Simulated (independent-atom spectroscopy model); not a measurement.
Calculated for a thin film: kinematic factor at the mean atomic weight, Rutherford cross section in the laboratory frame with L'Ecuyer screening, area = atoms × cross section. Energy loss, isotope splitting and nuclear resonances are left out, resolution is ideal, and atoms about as light as the ion give no peak. Conditions: 2 MeV ⁴He ions, scattering angle 150°.

Q: Which composition gives this spectrum?

```
energy (keV)  relative intensity
        1796                53.7
        1853               100.0
```

In this model the signal per atom, relative to the largest, is 0.537 for the peak at 1796, 1.00 for the peak at 1853.

A. LaPt₃
B. La₇Pt₃
C. LaPt₅
D. LaPt

A: D. Assignments: 1796 La, 1853 Pt. Intensity over signal per atom gives La 53.7/0.537 ≈ 100, Pt 100.0/1.00 ≈ 100, in the ratio 1 : 1.
